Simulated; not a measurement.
According to r²SCAN in a plane-wave PAW code, NiC in the rock salt structure (Fm-3m) relaxes to a = 4.042 Å. Ni has 6 nearest neighbours from 2.02 Å (octahedral); C has 6 nearest neighbours from 2.02 Å (octahedral). Its formation energy from the elements is 1.03 eV/atom, with no fitted shifts.

Electronic character: metallic (no gap). The magnetic state found is non-magnetic (starting moments vanished).

The bulk modulus is 2780 kbar. The relaxed-ion elastic constants in GPa are C11 = 371, C12 = 230, C44 = 68.1. The elastic constants imply a Debye temperature near 518 K.

The start of the workflow was typed in or built on a structure type; neither database checked (COD, Materials Project) lists it. Its standing as an ambient phase is unchecked. Symmetry was held in the r²SCAN relaxation; its stability against distortions is not shown here. The workflow began spin-polarised and lost its moments. The cell computed holds one magnetic atom, so no antiferromagnetic order was within reach. Its formation energy is positive at this level, so the compound is unstable against splitting into the elements and could be metastable at best. As this level gives no gap, shear constants depend on the k-mesh and smearing (Fermi–Dirac, 0.1 eV here). On the denser mesh and wider smearing of the elastic run this cell carries a stress of 0.3 GPa. The references are ferromagnetic fcc Ni and graphite, computed at this level.

Potentials: the earlier of the program's two PAW sets. The files were generated under PBE; for other functionals the program regenerates the frozen cores, and for LDA and PBEsol the local potential too.
